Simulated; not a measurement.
A trial form of Tb₂Se₃

Computed with DFT PBE, scalar-relativistic, plane waves, PAW, and for the lanthanide a 4f-in-core norm-conserving potential. Cutoff 690 eV, Gaussian smearing, Γ-centred meshes. Cell and atoms relax first on a coarse mesh, the cell is then made exact in the group found at 0.06 to 0.08 Å, and last on a converged mesh; the steps can't lower the symmetry of their start. No spin polarisation.

The guess for Tb₂Se₃ was made by a generator: species swapped into a database cell of Bi2Se3 (R-3m, No. 166), with Tb on the Bi sites. The dimensions are guesses.

```
CELL_PARAMETERS angstrom
2.02399 1.16855 9.32641
-2.02399 1.16855 9.32641
0.00000 -2.33710 9.32641
ATOMIC_POSITIONS crystal
Tb 0.40080 0.40080 0.40080
Tb 0.59920 0.59920 0.59920
Se 0.00000 0.00000 0.00000
Se 0.21170 0.21170 0.21170
Se 0.78830 0.78830 0.78830
```

Energies over the elements count from the elements' standard structures at the same level, with no fitted energy shifts.

**Question.** Where does the relaxation end?

**Answer.** The symmetry stays R-3m (No. 166). The end has the tetradymite type. The volume per atom grows by 18.3 %, from 26.5 to 31.3 Å³. The shortest distance goes from 2.79 Å (Tb–Se) to 2.77 Å (Tb–Se). Conventional cell: a = 4.170 Å, c = 31.190 Å. Around Tb lie 3 Se at 2.77 Å and 3 Se at 3.05 Å; Se on a site of symmetry -3m is surrounded by 6 Tb at 3.05 Å; around Se on a site of symmetry 3m lie 3 Tb at 2.77 Å.

```
CELL_PARAMETERS angstrom
2.08497 1.20376 10.39680
-2.08497 1.20376 10.39680
0.00000 -2.40752 10.39680
ATOMIC_POSITIONS crystal
Tb 0.39360 0.39360 0.39360
Tb 0.60640 0.60640 0.60640
Se 0.00000 0.00000 0.00000
Se 0.22919 0.22919 0.22919
Se 0.77081 0.77081 0.77081
```

**Question.** How does it come out in energy, and is it a metal?

**Answer.** The formation energy is −1.836 eV/atom and the gap on the 12×12×12 mesh of the 5-atom cell is 1.90 eV.

The last run used Gaussian smearing of 0.02 eV. No dispersion correction is applied, so the spacing and binding between layers, chains or molecules are poorly described. Kohn–Sham gaps at this level usually fall short of measured ones. The reference form of Se is held partly by dispersion forces, which this level lacks. A later test with randomly moved atoms came back to the same energy, though modes that don't fit the test's cell weren't probed. Another cell of the same search, in Immm, lies 54 meV/atom lower, so this cell isn't the stable form at this level.

The lanthanide is trivalent by construction, without f bands, f moments or other valences. The reference runs of the other elements, and any phases without the lanthanide, used 420 eV, which shifts energies against them by under 10 meV/atom. The lanthanide's reference is the lowest of its hcp, dhcp and fcc cells.

Run times: 4 of the runs behind this (PBE cell relaxation; inputs of 5 atoms) took 25 s to 2.5 min of wall time each, on one thread of Intel Xeon 6975P-C (Granite Rapids). Launch command: `dft run input.yaml --threads 1 --pin off --max-ram 2816MiB --backend cpu --events-out ev --progress --plain --runs-dir out`. The hosts were shared with other jobs. The program was a development build.
